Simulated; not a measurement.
The cell whose phonons are given is a generated cell of MoRu: the first start was made by placing the elements on the sites of a structure type, and the end was not matched to a known phase here, so it may be hypothetical.

Phonons of a relaxed structure of MoRu by density-functional perturbation theory (low response-accuracy setting, no LO–TO term) at Γ and zone-boundary points with q components 0 or ½ of the primitive reciprocal vectors. Level of theory: PBEsol (plane waves to 420 eV, PAW, scalar-relativistic). Γ-centred k-mesh 18×12×10, Fermi–Dirac smearing 0.05 eV. The values are rounded to 5 cm⁻¹; in metals and narrow-gap cells they move by 10 % and more with mesh and smearing.

```xyz
4
Lattice="2.6975 0.0000 0.0000 0.0000 4.4362 0.0000 0.0000 0.0000 4.8057" Properties=species:S:1:pos:R:3 pbc="T T T"
Mo     0.0000     0.0000     0.5094
Mo     1.3488     2.2181     4.2963
Ru     0.0000     2.2181     1.9613
Ru     1.3488     0.0000     2.8445
```

Space group Pmmn (No. 59).

```tsv
q	wavenumbers (cm⁻¹; i marks imaginary)
Γ	0 (×3), 75, 110, 120, 145, 150, 170, 205, 225, 230
X (½, 0, 0)	145 (×4), 165 (×2), 185 (×2), 200 (×2), 210 (×2)
Y (0, ½, 0)	70 (×2), 95 (×2), 120 (×2), 140 (×2), 200 (×2), 245 (×2)
S (½, ½, 0)	105 (×2), 135 (×2), 150 (×2), 175 (×2), 195 (×2), 230 (×2)
```

What do these wavenumbers say about the structure?

No instability shows at these points (nothing beyond 15i cm⁻¹, the threshold used here). Other wavevectors were not sampled, so this does not prove stability.

The calculation was run without spin polarisation, so magnetic order was not tested.
